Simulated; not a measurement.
hypothetical Ag (diamond)

Space group Fd-3m, origin choice 1 (No. 227); a = 6.0383 Å, b = 6.0383 Å, c = 6.0383 Å, α = 90.00°, β = 90.00°, γ = 90.00°

| atom | site | symmetry | x | y | z |
|---|---|---|---|---|---|
| Ag | 8a | -43m | 0.0000 | 0.0000 | 0.0000 |
(The calculation used a cell of 2 atoms; values per cell refer to that cell.)

E(V) scan at fixed shape, V₀ the volume above. Symmetry pins the atoms to their sites.

Computed with PBEsol (plane waves to 420 eV, PAW, scalar-relativistic). k mesh 13×13×13 (Γ-centred), Fermi-Dirac smearing 0.05 eV. E stands for the smeared free energy. Ag was placed on the diamond prototype; in this space group it isn't among the measured cells at hand, so it is a hypothetical phase, unless it forms under other conditions; the measured ambient cells at hand have space group No. 225. Ag was relaxed with its symmetry unable to fall. The zero of ΔE is the relaxed starting cell. The last digit holds for this mesh only.

```tsv
V (Å³/atom)	ΔE (meV/atom)
25.869	14.8
26.282	8.0
26.694	3.4
27.107	0.8
27.520	0.0
27.933	0.8
28.346	3.0
28.758	6.6
29.171	11.3
```

Q: What bulk modulus B₀ follows from a third-order Birch-Murnaghan fit?

A: 41.6 GPa.

Q: What is the fitted pressure derivative B₀′?

A: 5.6.

(Under strain, the slope of the energy per volume gives the stress and its curvature an elastic modulus.)
